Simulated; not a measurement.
# YMgCrS4: field gradients at two levels of theory

Cell: a Materials Project structure (computed, not necessarily an observed phase).

Space group Imma (No. 74); a = 7.5026, b = 7.6516, c = 10.6867 Å.

```
site  Wyckoff  site symmetry       x       y       z
   Y       4b          2/m..  0.5000  0.0000  0.0000
  Mg       4e            mm2  0.0000  0.2500  0.1237
  Cr       4d          .2/m.  0.2500  0.2500  0.7500
  S7       8h            m..  0.5000  0.4655  0.7456
  S8       8i            .m.  0.7500  0.2500  0.5206
```

One atom of each set is listed; the run and its k-mesh use a cell of 14 atoms with edges of 7.57, 7.57, 7.57 Å.

First run. Level of theory: DFT, PBE, plane waves and PAW, scalar-relativistic, collinear spin, 420 eV cutoff, Γ-centred 5×5×5 k-points, Fermi–Dirac smearing 0.02 eV. Start moments as typed (μB): 3 on each Cr, none on the rest.

```json
{"site": "Y", "V_zz (10²¹ V/m²)": "3.91", "η": "0.32", "m (μB)": "0.01"}
{"site": "Mg", "V_zz (10²¹ V/m²)": "0.17", "η": "0.36", "m (μB)": "0.01"}
{"site": "Cr", "V_zz (10²¹ V/m²)": "-1.70", "η": "0.28", "m (μB)": "2.73"}
{"site": "S7", "V_zz (10²¹ V/m²)": "-7.73", "η": "0.02", "m (μB)": "-0.04"}
{"site": "S8", "V_zz (10²¹ V/m²)": "6.74", "η": "0.46", "m (μB)": "-0.01"}
```

Second run. The same atoms and settings, except that the functional is r2SCAN and the cutoff is 500 eV.

Question: Given the first result, estimate the second.

Answer: 

```tsv
site	V_zz	η	change of V_zz	m (μB)
Y	3.99	0.36	+0.08	0.01
Mg	0.16	0.19	-0.01	0.00
Cr	-1.61	0.30	+0.09	2.82
S7	-7.45	0.02	+0.28	-0.05
S8	6.54	0.43	-0.20	-0.01
```

The largest change of V_zz is on S7, from -7.73 to -7.45. In per cent, |V_zz| changes by +2 on Y, -5 on Cr, -4 to -3 on S (all sites that start above 0.5). Where |V_zz| stays above 0.1, η moves most on Mg, from 0.36 to 0.19. The absolute magnetisation of the cell goes from 7.0 to 7.1 μB.

All moments are parallel here, as the start or the cell imposes; many such compounds order antiparallel, where fields and spin densities carried over to other atoms largely cancel. The magnetic order is the one that the run reached from its start moments, not necessarily the measured one.
For the first run: Without spin–orbit coupling (the program notes it for Y) the gradients can shift by some per cent, and by up to a factor of two, as the program warns. With a gap of 0.8 eV on this mesh, small gradients can still move by 0.1 × 10²¹ V/m² or more as the k-mesh gets denser.
For the second run: The program didn't check the stability of this electronic state in full, so a lower one may lie near. Without spin–orbit coupling (the program notes it for Y) the gradients can shift by some per cent, and by up to a factor of two, as the program warns.

Of two timed runs behind this (inputs of 14 atoms), the shorter took 2.1 min of wall time and the longer 4.8 min, on one thread of Intel Xeon Platinum 8259CL (Skylake/Cascade Lake). Launch command: `dft run input.yaml --threads 1 --pin off --max-ram 3072MiB --backend cpu --events-out ev --progress --plain --runs-dir out`. The hosts were shared, and the program was a development build.
